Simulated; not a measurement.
Hf6O:
```xyz
7
Lattice="5.4990 0.0000 0.0000 -2.7495 4.7623 0.0000 0.0000 0.0000 5.0643" Properties=species:S:1:pos:R:3 pbc="T T T"
Hf    -0.9165     1.5875     1.2977
Hf     0.9165     1.5875     3.7666
Hf     1.8330     3.1748     1.2977
Hf    -1.8330     3.1748     3.7666
Hf     1.8331     0.0000     1.2977
Hf     3.6659     0.0000     3.7666
O      0.0000     0.0000     0.0000
```

Relaxed with PBEsol. Special points in fractions of this cell's reciprocal vectors: Γ (0.000, 0.000, 0.000); M (0.500, 0.000, 0.000); K (0.333, 0.333, 0.000); A (0.000, 0.000, 0.500); L (0.500, 0.000, 0.500); H (0.333, 0.333, 0.500); H2 (0.333, 0.333, -0.500).

### Question
List the band energies nearest the Fermi level at these points for plane-wave PAW PBEsol.

### Answer
In eV from the Fermi level; about four levels below and three above (degenerate sets whole), none deeper than 8.9 eV; points with the same levels are listed once.

```tsv
k	below	above
Γ	-1.77 -1.77 -1.27 -1.27 -1.27	0.11 0.39 0.39
M	-1.22 -1.21 -0.71 -0.41	0.71 0.85 0.94
K	-1.55 -1.55 -0.94 -0.45 -0.45	1.01 1.01 1.19 1.19
A	-0.65 -0.65 -0.27 -0.17 -0.17	0.26 0.26 0.63
L	-0.79 -0.55 -0.50 -0.40	0.35 0.62 1.15
H	-0.81 -0.81 -0.55 -0.34	0.77 0.77 1.28 1.28
```

Space group P-31m. The start of the workflow was typed in or built on a structure type; neither database checked (COD, Materials Project) lists it. Whether it is the stable phase at ambient conditions was not checked. The PBEsol relaxation kept the symmetry of its start; whether a distortion lowers the energy is not shown. The run is not spin-polarised. Scalar-relativistic: spin–orbit coupling is off unless named, which matters more the heavier the elements.

Potentials: the earlier of the program's two PAW sets. The files were generated under PBE; for other functionals the program regenerates the frozen cores, and for LDA and PBEsol the local potential too.
